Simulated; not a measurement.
Relaxed-ion elastic tensor of MoSe₂ in space group P6_3/mmc (No. 194; Mo on 2c, Se on 4f) in GPa (Voigt order), plane-wave PAW r²SCAN+D4; density 6.76 g/cm³, 20.80 Å³ per atom.

|  | 1 | 2 | 3 | 4 | 5 | 6 |
|---|---|---|---|---|---|---|
| 1 | 182 | 45.1 | 9.7 | 0.0 | 0.0 | 0.0 |
| 2 | 45.1 | 182 | 9.7 | 0.0 | 0.0 | 0.0 |
| 3 | 9.7 | 9.7 | 42.3 | 0.0 | 0.0 | 0.0 |
| 4 | 0.0 | 0.0 | 0.0 | 13.8 | 0.0 | 0.0 |
| 5 | 0.0 | 0.0 | 0.0 | 0.0 | 13.8 | 0.0 |
| 6 | 0.0 | 0.0 | 0.0 | 0.0 | 0.0 | 68.6 |

### Question
Is the crystal mechanically stable?

### Answer
Yes: the smallest eigenvalue of C is 13.8 GPa.

### Question
Work out the Voigt, Reuss and Hill averages.

### Answer
K_V = 59.5, K_R = 34.5, K_H = 47.0; G_V = 42.1, G_R = 23.6, G_H = 32.8 GPa.

### Question
Give Young's modulus, Poisson's ratio, Pugh's ratio and the universal anisotropy index.

### Answer
E = 9KG/(3K + G) = 79.9 GPa; ν = 0.22; K/G = 1.43 (brittle by the Pugh limit of 1.75); A_U = 5G_V/G_R + K_V/K_R − 6 = 4.65.

### Question
Estimate the sound speeds and the Debye temperature.

### Answer
v_l = √((K + 4G/3)/ρ) = 3670 m/s, v_t = √(G/ρ) = 2200 m/s, mean 2440 m/s; Θ = (h/k)(3n/4πV)^(1/3) v_m = 264 K.

### Question
How much does each axis shrink under pressure?

### Answer
Linear compressibilities β_i = Σ_j S_ij (j = 1 to 3): x 3.5, y 3.5, z 22 per TPa.

Symmetry was held in the r²SCAN+D4 relaxation; of distortions, only those at the zone centre were tested. No spin polarisation was allowed.

Potentials: the later of the program's two PAW sets.
